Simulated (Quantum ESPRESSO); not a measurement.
PSiO3F3, finding a planted mistake in a log

Simulated, not a measurement. The program is pw.x of Quantum ESPRESSO 7.5 (plane-wave density functional theory). The cell is made up: 8 atoms on a quartz lattice with one site empty, with randomly drawn elements, strain and displacements, not relaxed. PseudoDojo standard norm-conserving files (v0.5 for PBE, v0.4.1 for LDA and PBEsol) set the functional; there is no spin polarisation, spin-orbit coupling or dispersion term, and the masses in the input are unused placeholders.

Intended input:

```
&control calculation='scf', pseudo_dir='./dojo.nc.sr.pbe.v0_5.standard.upf', outdir='./o', disk_io='medium', tprnfor=.true., tstress=.true. /
&system ibrav=0, nat=8, ntyp=4, nbnd=30, ecutwfc=84.00895049, nosym=.true., tot_charge=0,
 occupations='smearing', smearing='fd', degauss=0.0018374661
/
&electrons conv_thr=7.350e-09, electron_maxstep=60, /
ATOMIC_SPECIES
F 1.0 F.upf
O 1.0 O.upf
P 1.0 P.upf
Si 1.0 Si.upf
CELL_PARAMETERS angstrom
4.9293 0.0 0.0
-2.4646 4.2689 0.0
0.0 0.0 5.4104
ATOMIC_POSITIONS angstrom
P 2.2645 0.0783 3.5527
Si -1.1257 2.0695 1.7518
O 1.4515 1.0766 4.2752
O 3.2019 0.6411 2.4601
F 2.7824 2.5044 0.6988
F 0.2095 1.7612 1.1443
O -1.1157 3.1569 2.9465
F 0.8484 3.6632 4.8422
K_POINTS automatic
5 5 4 1 1 1
```

The log is shortened where brackets say so; the opening notice, blank lines, dates and the lines on written files are dropped, and the path of the files is cut. It prints rydbergs, bohrs and kilobars, and counts compression as positive stress. Where no state is partly filled, the Fermi energy that it prints is only some level between the filled and the empty states on the mesh, and need not lie in the true gap.

Log of the intended run:

```
     Program PWSCF v.7.5
     Parallel version (MPI & OpenMP), running on       1 processor cores
     Number of MPI processes:                 1
     Threads/MPI process:                     1
     [start-up lines left out]
     bravais-lattice index     =            0
     lattice parameter (alat)  =       9.3150  a.u.
     unit-cell volume          =     768.2936 (a.u.)^3
     number of atoms/cell      =            8
     number of atomic types    =            4
     number of electrons       =        48.00
     number of Kohn-Sham states=           30
     kinetic-energy cutoff     =      84.0090  Ry
     charge density cutoff     =     336.0358  Ry
     scf convergence threshold =      7.3E-09
     mixing beta               =       0.7000
     number of iterations used =            8  plain     mixing
     Exchange-correlation= PBE
                           (   1   4   3   4   0   0   0)
     [axes and pseudopotential details left out]
   Cartesian axes
     site n.     atom                  positions (alat units)
         1        P      tau(   1) = (   0.4593959   0.0158846   0.7207311  )
         2        Si     tau(   2) = (  -0.2283691   0.4198365   0.3553851  )
         3        O      tau(   3) = (   0.2944637   0.2184083   0.8673037  )
         4        O      tau(   4) = (   0.6495648   0.1300590   0.4990769  )
         5        F      tau(   5) = (   0.5644615   0.5080640   0.1417646  )
         6        F      tau(   6) = (   0.0425010   0.3572921   0.2321425  )
         7        O      tau(   7) = (  -0.2263405   0.6404358   0.5977522  )
         8        F      tau(   8) = (   0.1721137   0.7431481   0.9823301  )
     number of k points=    50  Fermi-Dirac smearing, width (Ry)=  0.0018
                       cart. coord. in units 2pi/alat
        k(    1) = (   0.1000000   0.1732039   0.1138848), wk =   0.0400000
        k(    2) = (   0.1000000   0.1732039   0.3416545), wk =   0.0400000
     [further k points left out]
     Dense  grid:    79967 G-vectors     FFT dimensions: (  60,  60,  60)
     Estimated max dynamical RAM per process >     101.75 MB
     Initial potential from superposition of free atoms
     starting charge      47.9992, renormalised to      48.0000
     Starting wfcs are   32 randomized atomic wfcs
     total cpu time spent up to now is       11.1 secs
     per-process dynamical memory:    79.5 Mb
     Self-consistent Calculation
     iteration #  1     ecut=    84.01 Ry     beta= 0.70
     Davidson diagonalization with overlap
     ethr =  1.00E-02,  avg # of iterations =  3.2
     total cpu time spent up to now is       47.1 secs
     total energy              =    -269.19282756 Ry
     estimated scf accuracy    <       1.60674127 Ry
     iteration #  2     ecut=    84.01 Ry     beta= 0.70
     Davidson diagonalization with overlap
     ethr =  3.35E-03,  avg # of iterations =  3.0
     total cpu time spent up to now is       83.3 secs
     total energy              =    -269.53952665 Ry
     estimated scf accuracy    <       1.69122598 Ry
     [iterations 3 to 9 left out]
     iteration # 10     ecut=    84.01 Ry     beta= 0.70
     Davidson diagonalization with overlap
     ethr =  7.90E-10,  avg # of iterations =  2.0
     total cpu time spent up to now is      298.7 secs
     total energy              =    -269.89638823 Ry
     estimated scf accuracy    <       0.00000008 Ry
     iteration # 11     ecut=    84.01 Ry     beta= 0.70
     Davidson diagonalization with overlap
     ethr =  1.77E-10,  avg # of iterations =  2.0
     total cpu time spent up to now is      325.0 secs
     End of self-consistent calculation
     [lines on levels left out]
     the Fermi energy is     2.7323 ev
!    total energy              =    -269.89638824 Ry
     estimated scf accuracy    <          1.8E-09 Ry
     smearing contrib. (-TS)   =       0.00000000 Ry
     internal energy E=F+TS    =    -269.89638824 Ry
     The total energy is F=E-TS. E is the sum of the following terms:
     one-electron contribution =    -148.43036662 Ry
     hartree contribution      =      98.15478505 Ry
     xc contribution           =     -65.91280633 Ry
     ewald contribution        =    -153.70800033 Ry
     convergence has been achieved in  11 iterations
     Forces acting on atoms (cartesian axes, Ry/au):
     atom    1 type  3   force =    -0.00604131    0.00274919    0.14966646
     atom    2 type  4   force =    -0.09133089   -0.05303611    0.08741221
     atom    3 type  2   force =     0.00546701   -0.03194799   -0.03789037
     atom    4 type  2   force =     0.03380119   -0.00374974   -0.03262525
     atom    5 type  1   force =    -0.02452482    0.02060275   -0.03147948
     atom    6 type  1   force =     0.09628164   -0.02841594   -0.02885395
     atom    7 type  2   force =     0.06749702    0.04637156    0.03044187
     atom    8 type  1   force =    -0.08114984    0.04742629   -0.13667149
     Total force =     0.306627     Total SCF correction =     0.000068
     Computing stress (Cartesian axis) and pressure
          total   stress  (Ry/bohr**3)                   (kbar)     P=       -2.50
   0.00020701  -0.00018867  -0.00035669           30.45      -27.75      -52.47
  -0.00018867  -0.00009451   0.00027028          -27.75      -13.90       39.76
  -0.00035669   0.00027028  -0.00016344          -52.47       39.76      -24.04
     init_run     :     10.59s CPU     11.01s WALL (       1 calls)
     electrons    :    306.05s CPU    313.86s WALL (       1 calls)
     forces       :      5.55s CPU      5.61s WALL (       1 calls)
     stress       :     17.61s CPU     17.74s WALL (       1 calls)
     [timing details left out]
     PWSCF        :   5m39.99s CPU   5m48.58s WALL
     JOB DONE.
```

A second run was made from an input with one planted mistake. Its log:

```
     Program PWSCF v.7.5
     Parallel version (MPI & OpenMP), running on       1 processor cores
     Number of MPI processes:                 1
     Threads/MPI process:                     1
     [start-up lines left out]
     bravais-lattice index     =            0
     lattice parameter (alat)  =       9.4613  a.u.
     unit-cell volume          =     805.0425 (a.u.)^3
     number of atoms/cell      =            8
     number of atomic types    =            4
     number of electrons       =        48.00
     number of Kohn-Sham states=           30
     kinetic-energy cutoff     =      84.0090  Ry
     charge density cutoff     =     336.0358  Ry
     scf convergence threshold =      7.3E-09
     mixing beta               =       0.7000
     number of iterations used =            8  plain     mixing
     Exchange-correlation= PBE
                           (   1   4   3   4   0   0   0)
     [axes and pseudopotential details left out]
   Cartesian axes
     site n.     atom                  positions (alat units)
         1        P      tau(   1) = (   0.4594044   0.0158787   0.7207342  )
         2        Si     tau(   2) = (  -0.2283740   0.4198374   0.3553838  )
         3        O      tau(   3) = (   0.2944654   0.2184073   0.8672978  )
         4        O      tau(   4) = (   0.6495696   0.1300657   0.4990712  )
         5        F      tau(   5) = (   0.5644636   0.5080592   0.1417700  )
         6        F      tau(   6) = (   0.0425030   0.3573012   0.2321489  )
         7        O      tau(   7) = (  -0.2263367   0.6404418   0.5977590  )
         8        F      tau(   8) = (   0.1721094   0.7431442   0.9823237  )
     number of k points=    50  Fermi-Dirac smearing, width (Ry)=  0.0018
                       cart. coord. in units 2pi/alat
        k(    1) = (   0.1000000   0.1732051   0.1138860), wk =   0.0400000
        k(    2) = (   0.1000000   0.1732051   0.3416579), wk =   0.0400000
     [further k points left out]
     Dense  grid:    83641 G-vectors     FFT dimensions: (  60,  60,  64)
     Estimated max dynamical RAM per process >     106.53 MB
     Initial potential from superposition of free atoms
     starting charge      47.9992, renormalised to      48.0000
     Starting wfcs are   32 randomized atomic wfcs
     total cpu time spent up to now is       10.6 secs
     per-process dynamical memory:    83.2 Mb
     Self-consistent Calculation
     iteration #  1     ecut=    84.01 Ry     beta= 0.70
     Davidson diagonalization with overlap
     ethr =  1.00E-02,  avg # of iterations =  3.0
     total cpu time spent up to now is       36.0 secs
     total energy              =    -269.16803183 Ry
     estimated scf accuracy    <       1.61632472 Ry
     iteration #  2     ecut=    84.01 Ry     beta= 0.70
     Davidson diagonalization with overlap
     ethr =  3.37E-03,  avg # of iterations =  3.0
     total cpu time spent up to now is       62.8 secs
     total energy              =    -269.48121827 Ry
     estimated scf accuracy    <       1.92846328 Ry
     [iterations 3 to 10 left out]
     iteration # 11     ecut=    84.01 Ry     beta= 0.70
     Davidson diagonalization with overlap
     ethr =  3.45E-10,  avg # of iterations =  2.0
     total cpu time spent up to now is      256.9 secs
     total energy              =    -269.88894956 Ry
     estimated scf accuracy    <          7.4E-09 Ry
     iteration # 12     ecut=    84.01 Ry     beta= 0.70
     Davidson diagonalization with overlap
     ethr =  1.55E-11,  avg # of iterations =  4.0
     total cpu time spent up to now is      280.1 secs
     End of self-consistent calculation
     [lines on levels left out]
     the Fermi energy is     2.1421 ev
!    total energy              =    -269.88894956 Ry
     estimated scf accuracy    <          6.4E-09 Ry
     smearing contrib. (-TS)   =       0.00000000 Ry
     internal energy E=F+TS    =    -269.88894956 Ry
     The total energy is F=E-TS. E is the sum of the following terms:
     one-electron contribution =    -152.35138149 Ry
     hartree contribution      =      99.50146613 Ry
     xc contribution           =     -65.70702030 Ry
     ewald contribution        =    -151.33201389 Ry
     convergence has been achieved in  12 iterations
     Forces acting on atoms (cartesian axes, Ry/au):
     atom    1 type  3   force =    -0.01734644    0.02697176    0.13948225
     atom    2 type  4   force =    -0.08151140   -0.04487372    0.07401891
     atom    3 type  2   force =     0.03292932   -0.06422010   -0.05907786
     atom    4 type  2   force =     0.01996587    0.00150606   -0.01763213
     atom    5 type  1   force =     0.00173049    0.00766422   -0.00332612
     atom    6 type  1   force =     0.05317659   -0.01830657   -0.01111485
     atom    7 type  2   force =     0.07572164    0.04245209    0.01679108
     atom    8 type  1   force =    -0.08466607    0.04880626   -0.13914128
     Total force =     0.290032     Total SCF correction =     0.000150
     Computing stress (Cartesian axis) and pressure
          total   stress  (Ry/bohr**3)                   (kbar)     P=      -55.52
  -0.00018644  -0.00015192  -0.00026801          -27.43      -22.35      -39.43
  -0.00015192  -0.00043400   0.00019995          -22.35      -63.84       29.41
  -0.00026801   0.00019995  -0.00051180          -39.43       29.41      -75.29
     init_run     :     10.24s CPU     10.47s WALL (       1 calls)
     electrons    :    260.39s CPU    269.55s WALL (       1 calls)
     forces       :      3.63s CPU      3.68s WALL (       1 calls)
     stress       :     13.70s CPU     13.79s WALL (       1 calls)
     [timing details left out]
     PWSCF        :   4m48.20s CPU   4m57.89s WALL
     JOB DONE.
```

Question: what was wrong in the second input?

Answer: the cell and the positions are scaled by a wrong factor. The input lines that differ, file-writing options aside:

```
- 4.9293 0.0 0.0
+ 5.0067 0.0 0.0
- -2.4646 4.2689 0.0
+ -2.5033 4.3359 0.0
- 0.0 0.0 5.4104
+ 0.0 0.0 5.4953
- P 2.2645 0.0783 3.5527
+ P 2.3001 0.0795 3.6085
- Si -1.1257 2.0695 1.7518
+ Si -1.1434 2.102 1.7793
- O 1.4515 1.0766 4.2752
+ O 1.4743 1.0935 4.3423
- O 3.2019 0.6411 2.4601
+ O 3.2522 0.6512 2.4987
- F 2.7824 2.5044 0.6988
+ F 2.8261 2.5437 0.7098
- F 0.2095 1.7612 1.1443
+ F 0.2128 1.7889 1.1623
- O -1.1157 3.1569 2.9465
+ O -1.1332 3.2065 2.9928
- F 0.8484 3.6632 4.8422
+ F 0.8617 3.7207 4.9182
```

```
                                            intended run  run with the mistake
                          free energy (eV)     -3672.127             -3672.026
                    smearing term -TS (eV)        0.0000                0.0000
                            pressure (GPa)         -0.25                 -5.55
            largest force component (eV/Å)         3.848                 3.586
largest change of a force component (eV/Å)                               1.108
                                iterations            11                    12
```

For scale, a rerun of the intended cell at 1437 eV and a 7 x 7 x 6 mesh moved values by no more than 0.003 eV in energy, 0.03 GPa in stress and 0.003 eV/Å in force.